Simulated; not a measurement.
Total density of states per atom from plane-wave PAW PBEsol, in 0.25 eV bins, energy from the Fermi level:

```
E (eV) | states/eV/atom
    -7.85 | ## 0.12
    -7.60 | ####### 0.37
    -7.35 | ########### 0.55
    -7.10 | ########### 0.56
    -6.85 | ######### 0.47
    -6.60 | ##################### 1.08
    -6.35 | ################## 0.94
    -6.10 | ############# 0.69
    -5.85 | ################## 0.92
    -5.60 | ####### 0.35
    -5.35 | ####### 0.37
    -5.10 | ############# 0.66
    -4.85 | ############## 0.72
    -4.60 | ################### 0.99
    -4.35 | ############## 0.73
    -4.10 | ############# 0.68
    -3.85 | ############### 0.76
    -3.60 | ################# 0.88
    -3.35 | ################ 0.82
    -3.10 | ################## 0.90
    -2.85 | ############ 0.61
    -2.60 | ############### 0.78
    -2.35 | ########################### 1.39
    -2.10 | ############################## 1.53
    -1.85 | ################## 0.92
    -1.60 | ################### 0.98
    -1.35 | ##################### 1.07
    -1.10 | ######################### 1.30
    -0.85 | ############### 0.74
    -0.60 | ########### 0.58
    -0.35 | ############## 0.73
    -0.10 | ################## 0.89
     0.15 | ############### 0.76
     0.40 | ############## 0.70
     0.65 | ############ 0.60
     0.90 | #### 0.19
     1.15 | #### 0.20
     1.40 | ####### 0.35
     1.65 | ## 0.12
     1.90 |  0.00
     2.15 |  0.02
     2.40 | ## 0.10
     2.65 | #### 0.23
     2.90 | ######## 0.40
     3.15 | ########## 0.52
     3.40 | ############# 0.66
     3.65 | ################## 0.92
     3.90 | ################ 0.83
     4.15 | ###### 0.32
     4.40 | # 0.08
     4.65 | ## 0.08
     4.90 | ## 0.09
```

Problem. Pick the material that matches.
A) ZrN, Pm-3m (Zr on 3c, N on 3d)
B) ScPd3N, anti-perovskite
C) PdRhN2, R-3m (Rh on 3b, Pd on 3a, N on 6c)
D) Sr2TaNO3, I4mm (Pearson symbol tI14)

Solution. C, PdRhN2, R-3m (Rh on 3b, Pd on 3a, N on 6c). Within 0.5 eV of the Fermi level: N 2p 42 %, Rh 4d 37 %, Pd 4d 14 %. Projections are on Löwdin-orthogonalised atomic valence shells; empty p or d shells of many metals are not among them.

The start of the workflow was typed in or built on a structure type; neither database checked (COD, Materials Project) lists it. Its standing as an ambient phase is unchecked. Symmetry was held in the PBEsol relaxation; its stability against distortions is not shown here. The workflow began spin-polarised and lost its moments. Its formation energy is positive at this level, so the cell may be metastable or incomplete. Spin–orbit coupling is left out wherever it is not named.

Potentials: the earlier of the program's two PAW sets. The files were generated under PBE; for other functionals the program regenerates the frozen cores, and for LDA and PBEsol the local potential too.
